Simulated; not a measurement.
SiSnO3 in space group P4mm (No. 99; Si on 1b, Sn on 1a, O on 1b, O on 2c) at seven volumes, r²SCAN in a plane-wave PAW code, shape and atoms relaxed at each. One row is withheld.

| V (Å³/atom) | P (GPa) | gap on the k-mesh (eV) |
|---|---|---|
| 10.350 | 11.59 | 1.10 |
| 10.692 | 7.10 | 1.14 |
| 11.033 | 3.28 | 1.22 |
| 11.374 | 0.00 | 1.32 |
| 11.715 | ? | ? |
| 12.057 | -5.25 | 1.53 |
| 12.398 | -7.29 | 1.60 |

Question: Fit the shown pressures and predict the withheld one.

Answer: Third-order Birch–Murnaghan: P = (3/2)B₀(x^(7/2) − x^(5/2))[1 + (3/4)(B′ − 4)(x − 1)] with x = (V₀/V)^(2/3). Least squares on the six rows gives V₀ = 11.374 Å³/atom, B₀ = 101.1 GPa, B′ = 4.13. At V = 11.715, x = 0.9805 and P = -2.81 GPa. The run itself gave -2.82 GPa.

Question: Do the same for the gap.

Answer: A parabola in y = ln(V/V₀) gives E_g = 1.31 + (3.0)y + (6)y² eV; at y = 0.0295 that is 1.41 eV. The run gave 1.43 eV.

The cell is a constructed one: a structure type filled with these elements; neither database checked (COD, Materials Project) lists it. Whether it is the stable phase at ambient conditions was not checked. The cell was relaxed with r²SCAN under the symmetry of its start; its stability against distortions is not shown here. Scalar-relativistic: spin–orbit coupling is off unless named, which matters more the heavier the elements.

Potentials: the earlier of the program's two PAW sets. The files were generated under PBE; for other functionals the program regenerates the frozen cores, and for LDA and PBEsol the local potential too.
